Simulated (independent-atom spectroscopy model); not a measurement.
X-ray reflectivity of Pt / AlN / MgO / Si

Model calculation of the specular X-ray reflectivity by Parratt recursion with Névot-Croce roughness and Henke factors; no beam divergence or background; θ is the grazing angle of incidence, not 2θ. Photon energy 6930.3 eV; layers from the top.

```
layer  density (g/cm³)  thickness (nm)  roughness of its top (nm)
   Pt            19.83            13.9                       0.34
  AlN             3.22            31.5                       0.34
  MgO             3.45            3.71                        0.6
   Si             2.33       substrate                       0.86
```

(θ (°), log₁₀ R): (0.070, -0.01), (0.090, -0.01), (0.110, -0.02), (0.130, -0.02), (0.150, -0.03), (0.170, -0.03), (0.190, -0.03), (0.210, -0.04), (0.230, -0.04), (0.250, -0.04), (0.270, -0.05), (0.290, -0.05), (0.310, -0.06), (0.330, -0.06), (0.350, -0.07), (0.370, -0.07), (0.390, -0.08), (0.410, -0.09), (0.430, -0.09), (0.450, -0.10), (0.470, -0.11), (0.490, -0.12), (0.510, -0.13), (0.530, -0.15), (0.550, -0.16), (0.570, -0.18), (0.590, -0.21), (0.610, -0.24), (0.630, -0.29), (0.650, -0.35), (0.670, -0.45), (0.690, -0.59), (0.710, -0.77), (0.730, -1.00), (0.750, -1.20), (0.770, -1.24), (0.790, -1.14), (0.810, -1.07), (0.830, -1.06), (0.850, -1.09), (0.870, -1.15), (0.890, -1.24), (0.910, -1.38), (0.930, -1.60), (0.950, -1.87), (0.970, -2.12), (0.990, -2.22), (1.010, -2.17), (1.030, -2.02), (1.050, -1.86)

The reflectivity stays below one half from 0.65° on. Away from its ends the grid shows 2 minima deeper than 0.02 in log₁₀ R, and log₁₀ R is -1.9 at 1.05°.
